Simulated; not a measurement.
Ge in a hypothetical, very open structure of the T-carbon type (Fd-3m, Ge on 32e; not the diamond phase, which has the same space group), relaxed and computed with several functionals (plane waves, PAW).

```tsv
functional	a (Å)
PBEsol	12.686
r²SCAN	[?]
PBE	12.916
```

**Question.** Complete the blanks.

**Answer.** 
- r²SCAN, a (Å): 12.603

Not the usual ambient phase: Ge, Fd-3m (Ge on 32e). All cells were relaxed under the symmetry of their starts (and spin orders); stability against distortions was not tested throughout. Spin–orbit coupling is left out wherever it is not named.

Potentials: the later of the program's two PAW sets.

The program is a plane-wave DFT code.
